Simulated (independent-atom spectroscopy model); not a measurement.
Simulated survey. Each area is atoms × Dirac-Hartree-Slater cross section × dipole angular factor (unpolarised light) × TPP-2M mean free path, with flat transmission and tabulated elemental binding energies, so there are no chemical shifts. The TPP-2M gap parameter is set to 0, which shortens the paths if the solid is an insulator. At this photon energy non-dipole terms are ignored and TPP-2M is extrapolated. Listed are full shells bound by more than 14 eV, with kinetic energy above 150 eV and area above 1 % of the strongest (a doublet is listed only if both partners pass the cuts on binding and kinetic energy, and then whole if its stronger partner passes 1 %); Auger lines and the 2s levels of N, O and F are left out, and shallow levels are bands in real solids. Conditions: photon energy 9251.7 eV, 45° between source and analyser; density 16.315 g/cm³.

Problem. Every element of the compound shows at least one peak. Which elements are present, and in what ratio?

```
binding energy (eV)  relative intensity
               29.9                 3.6
               38.0                 2.3
               48.0                 3.4
               60.8                 1.2
               63.0                 2.1
               63.8                0.99
               64.2                 2.6
               95.2                 2.1
              211.5                14.9
              220.0                11.2
              296.3                13.4
              311.9                10.1
              380.7                26.2
              438.2                16.0
              495.8                20.1
              538.0                14.4
              577.8                12.1
              691.1                10.2
             1662.0                66.4
             1716.0                49.2
             2040.0                55.7
             2107.0               100.0
             2116.0                41.4
             2365.0                57.8
             2551.0                70.8
             2601.0                45.0
             2909.0                39.8
             3174.0                28.8
```

In this model the signal per atom, relative to the largest, is 0.848 for the peak at 2107.0, 1.00 for the peak at 2551.0.

Solution. Hf₅Ir₃. Assignments: 29.9 Hf 5p3/2, 38.0 Hf 5p1/2, 48.0 Ir 5p3/2, 60.8 Ir 4f7/2, 63.0 Ir 5p1/2, 63.8 Ir 4f5/2, 64.2 Hf 5s, 95.2 Ir 5s, 211.5 Hf 4d5/2, 220.0 Hf 4d3/2, 296.3 Ir 4d5/2, 311.9 Ir 4d3/2, 380.7 Hf 4p3/2, 438.2 Hf 4p1/2, 495.8 Ir 4p3/2, 538.0 Hf 4s, 577.8 Ir 4p1/2, 691.1 Ir 4s, 1662.0 Hf 3d5/2, 1716.0 Hf 3d3/2, 2040.0 Ir 3d5/2, 2107.0 Hf 3p3/2, 2116.0 Ir 3d3/2, 2365.0 Hf 3p1/2, 2551.0 Ir 3p3/2, 2601.0 Hf 3s, 2909.0 Ir 3p1/2, 3174.0 Ir 3s. Intensity over signal per atom gives Hf 100.0/0.848 ≈ 120, Ir 70.8/1.00 ≈ 71, in the ratio 5 : 3.
